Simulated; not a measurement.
Au:
```
Au
1.0
    0.00000     2.04082     2.04082
    2.04082     0.00000     2.04082
    2.04082     2.04082     0.00000
Au
1
Cartesian
  0.00000   0.00000   0.00000
```

Relaxed with PBEsol. Special points in fractions of this cell's reciprocal vectors: Γ (0.000, 0.000, 0.000); X (0.500, 0.000, 0.500); U (0.625, 0.250, 0.625); K (0.375, 0.375, 0.750); L (0.500, 0.500, 0.500); W (0.500, 0.250, 0.750).

### Question
List the band energies nearest the Fermi level at these points for PBEsol in a plane-wave PAW code.

### Answer
In eV from the Fermi level; about four levels below and three above (degenerate sets whole), none deeper than 8.9 eV; … stands for higher levels left out; points with the same levels are listed once.

| k | below | above |
|---|---|---|
| Γ | -4.82 -4.82 -4.82 -3.28 -3.28 | … |
| X | -6.91 -2.11 -1.74 -1.74 | 0.81 … |
| U | -5.99 -3.97 -2.99 -2.20 | 3.68 … |
| L | -4.86 -4.86 -2.07 -2.07 -1.18 | … |
| W | -5.30 -5.30 -3.44 -1.74 | 4.57 … |

Space group Fm-3m (fcc (Cu type)). Symmetry was held in the PBEsol relaxation. Spin–orbit coupling is left out wherever it is not named.

Potentials: the earlier of the program's two PAW sets. The files were generated under PBE; for other functionals the program regenerates the frozen cores, and for LDA and PBEsol the local potential too.
